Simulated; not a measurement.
Cu₂P₂O₇:
```xyz
22
Lattice="3.5177 4.0554 0.0000 -3.5177 4.0554 0.0000 -3.2678 0.0000 8.6279" Properties=species:S:1:pos:R:3 pbc="T T T"
Cu    -1.8331     2.5409     4.3877
Cu    -1.4347     5.5700     4.2402
Cu    -3.0686     2.5409     8.5541
Cu    -0.1992     5.5700     0.0737
P     -2.8387     4.1478     1.7833
P     -0.4291     3.9631     6.8446
P      1.2048     4.1478     2.5306
P     -4.4727     3.9631     6.0972
O     -2.7584     2.8467     1.0435
O     -0.5095     5.2642     7.5844
O      1.1244     2.8467     3.2704
O     -4.3923     5.2642     5.3574
O     -2.3210     5.3287     0.9797
O     -0.9468     2.7822     7.6482
O      0.6871     5.3287     3.3343
O     -3.9549     2.7822     5.2936
O     -2.4509     7.6271     6.4709
O     -0.8170     0.4838     2.1570
O     -3.7184     4.0478     7.4460
O      0.4505     4.0631     1.1819
O     -1.1834     4.0478     5.4958
O     -2.0844     4.0631     3.1321
```
The run is spin-polarised; directions of the spins, atom by atom: ↓ ↑ ↑ ↓ 0 0 0 0 0 0 0 0 0 0 0 0 0 0 0 0 0 0.

Relaxed with r²SCAN. Special points in fractions of this cell's reciprocal vectors: Γ (0.000, 0.000, 0.000); Y (0.500, 0.500, 0.000); M (0.500, 0.500, 0.500); A (0.000, 0.000, 0.500); L2 (0.000, 0.500, 0.500); V2 (0.000, 0.500, 0.000).

Question: List the band energies nearest the valence-band maximum at these points for the unnamed program at the r²SCAN level (PAW).

Answer: In eV from the valence-band maximum; about four levels below and three above (degenerate sets whole), none deeper than 8.9 eV; points with the same levels are listed once.

```
k                       below                above
----  -----------------------  -------------------
Γ ↑   -0.64 -0.39 -0.29 -0.14       1.76 1.85 4.86
Y ↑   -0.54 -0.26 -0.06 -0.05       1.71 1.79 7.37
M ↑   -0.47 -0.47 -0.05 -0.05  1.69 1.69 7.22 7.22
A ↑   -0.55 -0.55 -0.22 -0.22  1.75 1.75 5.79 5.79
L2 ↑  -0.54 -0.41 -0.15 -0.11       1.67 1.70 6.90
V2 ↑  -0.52 -0.45 -0.12 -0.10       1.63 1.66 7.09
```

Space group C2/c. The first step of the workflow began from a Materials Project structure, measured or hypothetical; the Crystallography Open Database files this formula in space group No. 15, but the cells were not matched. Whether it is the stable phase at ambient conditions was not checked. Symmetry was held in the r²SCAN relaxation, as lowered by the spin order; its stability against distortions is not shown here. The final state is antiferromagnetic, chosen from 2 collinear starts compared on coarse meshes (ties went to the first, and starts can fall back to one state), not a proven ground state. Other orbital occupations within this spin state were not tried. No Hubbard U is applied. Point labels and valley counts follow the cell and symmetry of the run, lower than the named group.

Potentials: the later of the program's two PAW sets.
